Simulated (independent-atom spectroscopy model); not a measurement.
X-ray reflectivity of Ir / Nb / Si

Simulated: specular X-ray reflectivity by Parratt recursion with Névot-Croce roughness and Henke factors; no beam divergence or background; θ is the grazing angle of incidence, not 2θ. Photon energy 17479.3 eV; layers from the top.

```
layer  density (g/cm³)  thickness (nm)  roughness of its top (nm)
   Ir            22.09            2.84                       0.15
   Nb             7.68               4                       0.71
   Si             2.33       substrate                       0.39
```

```tsv
θ (°)	log₁₀ R
0.1	-0.04
0.15	-0.13
0.2	-0.27
0.25	-0.51
0.3	-0.84
0.35	-1.13
0.4	-1.32
0.45	-1.48
0.5	-1.71
0.55	-2.04
0.6	-2.46
0.65	-2.84
0.7	-2.93
0.75	-2.95
0.8	-3.07
0.85	-3.27
0.9	-3.42
0.95	-3.43
1	-3.40
1.05	-3.44
1.1	-3.57
1.15	-3.76
1.2	-3.91
1.25	-3.96
1.3	-3.98
1.35	-4.03
1.4	-4.14
1.45	-4.27
1.5	-4.37
1.55	-4.41
1.6	-4.43
1.65	-4.49
1.7	-4.58
1.75	-4.68
1.8	-4.76
1.85	-4.80
1.9	-4.84
1.95	-4.90
2	-4.98
2.05	-5.06
2.1	-5.12
2.15	-5.17
2.2	-5.22
2.25	-5.28
2.3	-5.35
2.35	-5.41
2.4	-5.47
2.45	-5.53
2.5	-5.58
2.55	-5.64
2.6	-5.70
2.65	-5.76
2.7	-5.82
2.75	-5.87
2.8	-5.93
2.85	-5.99
2.9	-6.05
2.95	-6.10
3	-6.16
3.05	-6.22
```

The reflectivity stays below one half from 0.25° on. Away from its ends the grid shows 1 minimum deeper than 0.02 in log₁₀ R, and log₁₀ R is -6.2 at 3.05°.
